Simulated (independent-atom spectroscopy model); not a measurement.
Monte Carlo simulation with 6000 electron tracks, free-atom Dirac elastic cross sections and the Joy-Luo stopping power; no straggling, secondaries or channelling. Densities come from database cells, mostly DFT-relaxed, and some compounds are hypothetical. Beam energy 30 keV, normal incidence.

Question: Order these materials by depth holding 99 % of tracks (nm), smallest first.
A. Ga₂Te₄O₁₁ (5.485 g/cm³)
B. Ba₂PrIrO₆ (7.414 g/cm³)
C. Zr₅AlPb₃ (9.138 g/cm³)
D. AlH₄Se₂O₈ (2.963 g/cm³)
E. PrP₃O₉ (3.543 g/cm³)

Answer: C (2100), B (2500), A (3300), E (5000), D (6000).

Cost: 5 timed runs behind this (inputs of 10 to 30 atoms) took 1.3 to 3.9 s of wall time each (median 1.8 s), on one thread of Intel Xeon at 2.6 GHz (Ice Lake). The hosts were shared with other jobs, which can slow a run.
